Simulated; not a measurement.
**Notes on Fe$_{2}$P$_{2}$C**

```
P Fe C
1.0
     0.00000    3.55137    0.00000
     3.55137    0.00000    0.00000
     1.77568    1.77568   -4.59927
P Fe C
2 2 1
Direct
  0.36430 0.36430 0.27140
  0.63570 0.63570 0.72860
  0.75000 0.25000 0.50000
  0.25000 0.75000 0.50000
  0.00000 0.00000 0.00000
```

Single point with PBE, no spin polarisation. Cutoff 420 eV, PAW datasets, 10×10×10 Γ-centred k mesh, fermi-dirac filling (width 0.1 eV).

(1) What is the formation energy?

(2) Is the cell too large or too small?

(3) Is there a gap?

(4) Where is the largest force?

Origin: a known structure type with other elements, at an estimated volume, so it need not be a known compound. Caveats: no spin polarisation, so a magnetic state may lie lower; atoms or cell far from equilibrium.

Results:

(1) 1.06 eV an atom against the elements' usual phases (free molecules for gases, crystals otherwise, with no correction for O₂ or N₂), so at this geometry it isn't bound against them. Relaxing would lower it.

(2) The pressure is 22.8 GPa (compression positive), so with the atoms held at these fractions the cell would first expand; the forces are large, so a full relaxation may end otherwise. The principal stresses 0.8, 33.9, 33.9 GPa differ, so its shape would change too.

(3) It is a metal, with about 3.8 states/eV a cell as the mean within 0.25 eV of the Fermi level, mostly Fe d (50 %) and C p (33 %).

(4) The largest is on P1 (and as large on other atoms): 4.29 eV/Å, components (0.00, 0.00, 4.29). It makes 121° with the line to a nearest neighbour, Fe3 at 2.06 Å.

The run behind this (5 atoms in its input) took 55 s of wall time on one thread (processor not recorded). The program was a development build.
